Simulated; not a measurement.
This cell of Ca3SnO (anti-perovskite) is off equilibrium:

```xyz
10
Lattice="9.4116 0.0000 0.0000 4.7058 4.7058 0.0000 4.7058 0.0000 4.7058" Properties=species:S:1:pos:R:3 pbc="T T T"
Ca    11.7644     0.0646     2.3529
Ca     7.0587    -0.0646     2.3529
Ca     9.4470     2.3529     2.3529
Ca    14.0819     2.3529     2.3529
Ca    11.7644     2.3529    -0.1000
Ca     7.0587     2.3529     0.1000
Sn     0.0000     0.0000     0.0000
Sn     4.7058     0.0000     0.0000
O     11.7644     2.3529     2.3529
O      7.0587     2.3529     2.3529
```

Method: LDA (plane waves to 420 eV, PAW, scalar-relativistic). k mesh 10×10×10 (Γ-centred), Fermi-Dirac smearing 0.05 eV. Compression counts positive. With partly filled bands, energies and forces of such displacements shift with the k mesh and the smearing. At this level the bands of Ca3SnO touch or barely overlap. Ca3SnO was relaxed with its symmetry unable to fall.

Q: What forces act on the atoms (eV/Å, Cartesian)?

A: 
| atom | Fx | Fy | Fz |
|---|---|---|---|
| Ca1 | 0.000 | -0.320 | 0.000 |
| Ca2 | 0.000 | 0.320 | 0.000 |
| Ca3 | -0.173 | 0.000 | 0.000 |
| Ca4 | 0.173 | 0.000 | 0.000 |
| Ca5 | 0.000 | 0.000 | 0.508 |
| Ca6 | 0.000 | 0.000 | -0.508 |
| Sn7 | 0.000 | 0.000 | 0.000 |
| Sn8 | 0.000 | 0.000 | 0.000 |
| O9 | 0.000 | 0.000 | 0.000 |
| O10 | 0.000 | 0.000 | 0.000 |

Q: What is the stress tensor (GPa)?

A: 
```
    0.2      0.0      0.0
    0.0      0.3      0.0
    0.0      0.0      0.4
```
The pressure, a third of the trace, is 0.3 GPa.

(A displaced cell: forces are minus the slopes of the energy, force constants its curvatures, and phonons follow from these.)
